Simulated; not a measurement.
A run. Input:

Input:
```yaml
crystal:
  lattice:
    - [4.4298864676, 0.0, 0.0]
    - [-2.2149432338, 3.8751456736, 0.0]
    - [0.0, 0.0, 26.0]
  periodic: [true, true, false]
  atoms:
    - { symbol: Au, position: [0.3333333333, 0.6666666667, 0.5] }
    - { symbol: Au, position: [0.6666666667, 0.3333333333, 0.5] }
kpoints:
  mp_grid: { grid: [18, 18, 1] }
basis: { xc_grid: 2 }
hamiltonian:
  xc: pbe
  pseudopotentials: { kind: paw }
scf:
  occupations: { method: gaussian, width: 0.1 }
relax:
  f_tol: 0.005
  max_steps: 150
output:
  eigenvalues: true
  stress: true
  write_potential: true
  volumetric_format: []
```

Output (shortened):

```
WARN output.stress: scf.convergence.dr2_threshold = 2.5e-8 eV (the default of a walk held to its f_tol) is looser than the 2e-10 eV advised for a printed …
Pseudopotential: Au, paw, valence charge 19
Functional definition: PBE
Crystal: 2 atoms, lattice volume = 446.328 Å³
Basis set: ecut = 420 eV, 8757 PW (Γ), exchange–correlation on 60×60×360 points (8 copies of the dense FFT grid, shifted against one another)
Bands: 23, of which v1, the nominal top of the filled ones, is band 19 counted from 1 (18 counted from 0)
Symmetry: 8 space group operations
Space group: Cmmm (ITA 65), of the structure as read, at distance tolerance 7.6e-5 Å
k-points: 91 of 324
SCF iter   1: F=—  HF=-26296.820692 eV  |F-HF|=—  |Δ(HF+E_count)|=         —  Δρ=1.18e-3  dr2=3.64e-3  ethr=1.77e-3  ⟨swp⟩=13.6  Hψ=15047  notcnv=0
preconditioner: auto → LDOS
SCF iter   2: F=—  HF=-26296.826248 eV  |F-HF|=—  |Δ(HF+E_count)|=   5.56e-3  Δρ=2.44e-4  dr2=2.06e-4  ethr=9.58e-6  ⟨swp⟩=3.7  Hψ=6500  notcnv=0
SCF iter   3: F=—  HF=-26296.826351 eV  |F-HF|=—  |Δ(HF+E_count)|=   1.03e-4  Δρ=1.09e-4  dr2=7.22e-5  ethr=5.43e-7  ⟨swp⟩=4.0  Hψ=5470  notcnv=0
SCF iter   4: F=—  HF=-26296.826342 eV  |F-HF|=—  |Δ(HF+E_count)|=   8.55e-6  Δρ=7.28e-5  dr2=2.96e-5  ethr=1.90e-7  ⟨swp⟩=3.5  Hψ=4505  notcnv=0
SCF iter   5: F=—  HF=-26296.826336 eV  |F-HF|=—  |Δ(HF+E_count)|=   5.81e-6  Δρ=3.19e-5  dr2=6.67e-6  ethr=7.78e-8  ⟨swp⟩=2.4  Hψ=3304  notcnv=0
SCF iter   6: F=—  HF=-26296.826335 eV  |F-HF|=—  |Δ(HF+E_count)|=   1.63e-6  Δρ=1.30e-5  dr2=8.78e-7  ethr=1.75e-8  ⟨swp⟩=3.2  Hψ=4357  notcnv=0  defer=1
iter 7 did not close the SCF: its close was put off until two iterations running show no level that it waits for move by more than its bar …
SCF iter   7: F=-26296.826335 eV  HF=-26296.826335 eV  |F-HF|=1.82e-8  |Δ(HF+E_count)|=   1.37e-7  Δρ=2.69e-6  dr2=3.61e-8  ethr=1.64e-9  ⟨swp⟩=24.0  Hψ=23780  notcnv=0
iter 8 did not close the SCF: its close was put off until two iterations running show no level that it waits for move by more than its bar …
SCF iter   8: F=-26296.826335 eV  HF=-26296.826335 eV  |F-HF|=5.02e-10  |Δ(HF+E_count)|=  9.17e-10  Δρ=2.33e-7  dr2=1.56e-10  ethr=9.49e-11  ⟨swp⟩=11.3  Hψ=17068  notcnv=0
SCF iter   9: F=-26296.826335 eV  HF=-26296.826335 eV  |F-HF|=1.09e-11  |Δ(HF+E_count)|=  5.78e-10  Δρ=4.50e-8  dr2=6.18e-12  ethr=1.00e-12  ⟨swp⟩=8.1  Hψ=14724  notcnv=0
the search or the solves at the SCF's close seem to have found levels that the self-consistency loop had missed (the run counts 1) …
SCF 1 converged in 9 iterations: F = -26296.826335 eV  dr2 = 6.18e-12
relax step   1: F+E_penalty+E_count = -26296.82633470 eV  Δ(F+E_penalty+E_count) = +0.000e0 eV  max|allowed force component| = 1.203e-1 eV/Å  Δτ_max = 0.0000 Å  (9 SCF iters, dr2 threshold 6.25e-7 eV, accepted)
Crystal: 2 atoms, lattice volume = 446.328 Å³
iter 1 solved again at ethr=5.17e-7 eV; its pass at ethr=3.10e-3 eV (dr2=1.97e-4 eV) is discarded
SCF iter   1: F=—  HF=-26296.826994 eV  |F-HF|=—  |Δ(HF+E_count)|=         —  Δρ=3.40e-4  dr2=2.21e-4  ethr=5.17e-7  ⟨swp⟩=3.3  Hψ=8548  notcnv=0
preconditioner: auto → LDOS
SCF iter   2: F=—  HF=-26296.826966 eV  |F-HF|=—  |Δ(HF+E_count)|=   2.78e-5  Δρ=1.42e-4  dr2=1.11e-4  ethr=5.17e-7  ⟨swp⟩=2.3  Hψ=3857  notcnv=0
SCF iter   3: F=—  HF=-26296.826938 eV  |F-HF|=—  |Δ(HF+E_count)|=   2.85e-5  Δρ=4.46e-5  dr2=1.93e-5  ethr=2.91e-7  ⟨swp⟩=3.1  Hψ=4432  notcnv=0
iter 4 did not close the SCF: its close was put off until two iterations running show no level that it waits for move by more than its bar …
SCF iter   4: F=-26296.826932 eV  HF=-26296.826933 eV  |F-HF|=4.41e-7  |Δ(HF+E_count)|=   4.78e-6  Δρ=1.16e-5  dr2=7.55e-7  ethr=2.38e-9  ⟨swp⟩=19.6  Hψ=25865  notcnv=0
SCF iter   5: F=-26296.826933 eV  HF=-26296.826933 eV  |F-HF|=1.11e-8  |Δ(HF+E_count)|=   1.11e-7  Δρ=1.63e-6  dr2=1.19e-8  ethr=1.99e-9  ⟨swp⟩=12.9  Hψ=20076  notcnv=0
SCF 2 converged in 5 iterations: F = -26296.826933 eV  dr2 = 1.19e-8
relax step   2: F+E_penalty+E_count = -26296.82693269 eV  Δ(F+E_penalty+E_count) = -5.980e-4 eV  max|allowed force component| = 5.386e-2 eV/Å  Δτ_max = 0.0088 Å  (5 SCF iters, dr2 threshold 9.05e-7 eV, accepted)
Crystal: 2 atoms, lattice volume = 446.328 Å³
SCF iter   1: F=—  HF=-26296.826961 eV  |F-HF|=—  |Δ(HF+E_count)|=         —  Δρ=1.03e-4  dr2=2.04e-5  ethr=5.35e-7  ⟨swp⟩=3.1  Hψ=5025  notcnv=0
preconditioner: auto → LDOS
SCF iter   2: F=—  HF=-26296.827078 eV  |F-HF|=—  |Δ(HF+E_count)|=   1.17e-4  Δρ=4.45e-5  dr2=1.10e-5  ethr=5.36e-8  ⟨swp⟩=3.0  Hψ=5358  notcnv=0
SCF iter   3: F=—  HF=-26296.827075 eV  |F-HF|=—  |Δ(HF+E_count)|=   2.53e-6  Δρ=1.34e-5  dr2=1.73e-6  ethr=2.89e-8  ⟨swp⟩=3.1  Hψ=4213  notcnv=0
SCF iter   4: F=-26296.827075 eV  HF=-26296.827075 eV  |F-HF|=2.25e-8  |Δ(HF+E_count)|=   4.39e-7  Δρ=3.13e-6  dr2=5.94e-8  ethr=4.77e-10  ⟨swp⟩=17.7  Hψ=24652  notcnv=0
SCF 3 converged in 4 iterations: F = -26296.827075 eV  dr2 = 5.94e-8
relax step   3: F+E_penalty+E_count = -26296.82707481 eV  Δ(F+E_penalty+E_count) = -1.421e-4 eV  max|allowed force component| = 6.482e-5 eV/Å  Δτ_max = 0.0027 Å  (4 SCF iters, dr2 threshold 1.81e-7 eV, accepted)
Crystal: 2 atoms, lattice volume = 446.328 Å³
iter 1 solved again at ethr=1.56e-10 eV; its pass at ethr=3.10e-3 eV (dr2=5.94e-8 eV) is discarded
SCF iter   1: F=—  HF=-26296.827084 eV  |F-HF|=—  |Δ(HF+E_count)|=         —  Δρ=3.14e-6  dr2=5.94e-8  ethr=1.56e-10  ⟨swp⟩=1.0  Hψ=6370  notcnv=0
preconditioner: auto → LDOS
SCF iter   2: F=—  HF=-26296.827075 eV  |F-HF|=—  |Δ(HF+E_count)|=   8.98e-6  Δρ=3.69e-6  dr2=1.21e-7  ethr=1.56e-10  ⟨swp⟩=2.3  Hψ=3862  notcnv=0
SCF iter   3: F=-26296.827075 eV  HF=-26296.827075 eV  |F-HF|=2.33e-10  |Δ(HF+E_count)|=   1.88e-8  Δρ=2.19e-7  dr2=4.88e-10  ethr=6.58e-11  ⟨swp⟩=13.1  Hψ=21374  notcnv=0
SCF 4 converged in 3 iterations: F = -26296.827075 eV  dr2 = 4.88e-10
relax step   4: F+E_penalty+E_count = -26296.82707484 eV  Δ(F+E_penalty+E_count) = -2.716e-8 eV  max|allowed force component| = 1.067e-4 eV/Å  Δτ_max = 0.0000 Å  (3 SCF iters, accepted)
the relaxation is at rest under the 8 symmetry operations that the run kept from its start: a minimum is not shown …
SCF converged after 3 iterations
Stability not checked: this state was not tested for a lower state beside it, because too few of the mixer's solves of this state at the end of the SCF gave a …
Free energy (F): -26296.827075 eV
Harris-Foulkes:  -26296.827075 eV  (|F-HF|=2.33e-10)
Internal energy: -26296.825403 eV  (E = F + TS)
E sigma→0 (E₀):  -26296.826239 eV
Entropy (-TS):   -0.001672 eV (-0.836 meV/atom)
Fermi energy:    -5.837167 eV
--- Per-component energies (eV) ---
  E_band       = -1364.157132
  E_kinetic    = 1209.624473
  E_local      = -50151.872324  (includes V_loc(G=0)·N_el)
  E_nonlocal   = 147.839245
  E_hartree    = 24351.066012
  E_xc         = -453.598297
  E_vxc        = -546.740681  (∫ρ·V_xc dr)
  E_paw        = -19414.074566  (= ΣΔE_a)
  E_vpaw       = -725.142588  (= ΣTr[D̂ρ^β])
  E_aug_tail   = 0.002883  (compensation charges beyond the density's cutoff)
  E_ewald      = 18014.187172
  E_smearing   = -0.001672  (= −TS)
  E_closure    = 0.000000  (closes the sum)
  Σ components = -26296.827075   (vs F -26296.827075, Δ=0.00e0)
  [band-id]    e_kinetic+e_local+e_nonlocal+2·e_hartree+e_vxc+e_vpaw+e_augmentation_tail = -1364.156969   (vs E_band -1364.157132, Δ=1.63e-4)
--- Forces (eV/Å), atoms counted from 1 ---
  atom   1  Au     0.00000000     0.00010668     0.00000000
  atom   2  Au     0.00000000    -0.00010668     0.00000000
  max |Σ_I F_I| component: 5.55e-17 eV/Å
--- 2D stress c σ (N/m, compression-positive) ---
        0.405310       0.000000       0.000000
        0.000000       0.335120       0.000000
        0.000000       0.000000       0.000000
  P = ½ c Tr σ = 0.3702 N/m
--- Band table (eV; the first three rows and the last of 91) ---
  k-point 0: bands = ["-109.9771", "-109.9428", "-61.6985", "-61.6915", "-61.4094", "-61.4083", "-61.1637", "-61.1040", "-11.2992", "-9.3168", "-9.2363", "-9.0582", "-9.0317", "-8.7679", "-8.6712", "-8.2783", "-7.3343", "-7.3167", "-7.2330", "-3.3880", …
  k-point 1: bands = ["-109.9769", "-109.9431", "-61.6967", "-61.6921", "-61.4112", "-61.4077", "-61.1633", "-61.1044", "-11.2731", "-9.3937", "-9.3305", "-9.0540", "-9.0398", "-8.6739", "-8.5737", "-8.2673", "-7.3376", "-7.3245", "-7.2384", "-3.3356", …
  k-point 2: bands = ["-109.9762", "-109.9437", "-61.6939", "-61.6916", "-61.4164", "-61.4059", "-61.1621", "-61.1056", "-11.1970", "-9.5504", "-9.5132", "-9.0627", "-9.0417", "-8.4891", "-8.3562", "-8.2348", "-7.3959", "-7.2968", "-7.2535", "-3.1830", …
  k-point 90: bands = ["-109.9657", "-109.9543", "-61.7211", "-61.6062", "-61.4973", "-61.3839", "-61.1438", "-61.1239", "-10.6742", "-10.1786", "-9.9995", "-9.3846", "-8.7118", "-8.0272", "-7.8348", "-7.6051", "-6.9679", "-6.8895", "-6.6352", "-4.6102", …
  ° read free of the cell's end (the report's vacuum.weakly_bound_levels)
--- Relaxed structure (4 steps of the walk, 4 accepted, 0 SCFs on fresh bases) ---
  F+E_penalty+E_count = -26296.82707484 eV   max|allowed force component| = 1.067e-4 eV/Å
  cell:  # Å, volume = 446.3278 Å³
    - [4.4298864676, 0.0, 0.0]
    - [-2.2149432338, 3.8751456736, 0.0]
    - [0.0, 0.0, 26.0]
  atoms:
    - { symbol: Au, position: [0.334121045490222, 0.6682420909804442, 0.5] }
    - { symbol: Au, position: [0.665878954509778, 0.331757909019556, 0.5] }
```

Cost: around 5 core-minutes (rough) on shared cores.

This run is a variant of the relaxed cell: strain -1 % along x, +0 % along y, atoms relaxed.

The layer was typed in or built on a layer type; whether it exists free-standing was not checked. It is flat by the symmetry kept. The strained cell keeps its size and symmetry.

Potentials: the later of the program's two PAW sets.

The program is a plane-wave DFT code.
